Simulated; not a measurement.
VSb2Te4:
```yaml
crystal:
  lattice:
    - [4.22425, 0.00000, 0.00000]
    - [-2.11212, 3.65830, 0.00000]
    - [0.00000, 0.00000, 47.00000]
  atoms:
    - { symbol: Te, position: [0.00000, 0.00000, 0.61223] }
    - { symbol: Sb, position: [0.66667, 0.33333, 0.42352] }
    - { symbol: Te, position: [0.66667, 0.33333, 0.53197] }
    - { symbol: Sb, position: [0.33333, 0.66667, 0.57648] }
    - { symbol: Te, position: [0.33333, 0.66667, 0.46803] }
    - { symbol: V, position: [0.00000, 0.00000, 0.50000] }
    - { symbol: Te, position: [0.00000, 0.00000, 0.38777] }
```
The run is spin-polarised, in the one order tried: ferromagnetic.
The layer is periodic in x and y and isolated along z.

Relaxed with r²SCAN+D4.

### Question
All from r²SCAN+D4 (plane waves, PAW), unless another level is named. Give the Bader charges.

### Answer
Te -0.81 to -0.38, Sb +0.66, V +1.04 e.

### Question
Next, the net moment?

### Answer
0.43 μB per atom.

Space group P-3m1 (MnBi2Te4-type). The layer was typed in or built on a layer type; whether it exists free-standing was not checked. The cell was relaxed with r²SCAN+D4 under the symmetry of its start; whether a distortion lowers the energy is not shown. The final state is ferromagnetic, the only order run, not a proven ground state. The cell computed holds one magnetic atom, so no antiferromagnetic order was within reach. Other orbital occupations within this spin state were not tried. No Hubbard U is applied. Spin–orbit coupling is left out wherever it is not named.

Potentials: the later of the program's two PAW sets.
